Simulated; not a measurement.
NbP (NbAs type, space group I4_1md)

```yaml
crystal:
  lattice:
    - [-1.67354, 1.67354, 5.71338]
    - [1.67354, -1.67354, 5.71338]
    - [1.67354, 1.67354, -5.71338]
  atoms:
    - { symbol: Nb, position: [0.99928, 0.99928, 0.00000] }
    - { symbol: Nb, position: [0.74928, 0.24928, 0.50000] }
    - { symbol: P, position: [0.41672, 0.41672, 0.00000] }
    - { symbol: P, position: [0.16672, 0.66672, 0.50000] }
```

In each cell atom 2 (Nb, nearest neighbour P at 2.542 Å; its periodic images, 3.3 Å or more away, move with it) moves by s·(0.000, 0.000, 1.000) (along Cartesian z), the rest being held.

Method: PBE (plane waves to 420 eV, PAW, scalar-relativistic). k mesh 16×16×16 (Γ-centred), Fermi-Dirac smearing 0.05 eV. E stands for the smeared free energy. Left out: 1 of 11 points, with atoms too close for the PAW data. With partly filled bands, energies and forces of such displacements shift with the k mesh and the smearing. At this level the bands of NbP touch or barely overlap. NbP is run without spin polarisation. NbP was placed on the NbAs prototype; in this space group it isn't among the measured cells at hand, so whether it has been observed is unchecked. NbP was relaxed with its symmetry unable to fall. ΔE is measured from the undisplaced structure. The last digit holds for this mesh only.

| s (Å) | ΔE (meV/cell) |
|---|---|
| -0.760 | 2926.3 |
| -0.608 | 2113.6 |
| -0.456 | withheld |
| -0.304 | 653.1 |
| -0.152 | 177.3 |
| 0.000 | 0.0 |
| 0.152 | 197.9 |
| 0.304 | 819.1 |
| 0.456 | 1904.3 |
| 0.608 | 3504.6 |

**Question.** Fit a polynomial form (powers 2, 3, 4) to the given rows and predict ΔE at s = -0.456.

**Answer.** Least squares on the 9 given rows: ΔE = (7978)·s² + (3077)·s³ + (-999.3)·s⁴, in meV/cell with s in Å; root-mean-square residual 5.08 meV/cell. At -0.456 the fit gives 1323.9 meV/cell; the calculation gives 1333.6 meV/cell, so the interpolation is off by -9.7 (-0.7 %). The quadratic term alone would give 1658.9 meV/cell.

(A displaced cell: forces are minus the slopes of the energy, force constants its curvatures, and phonons follow from these.)
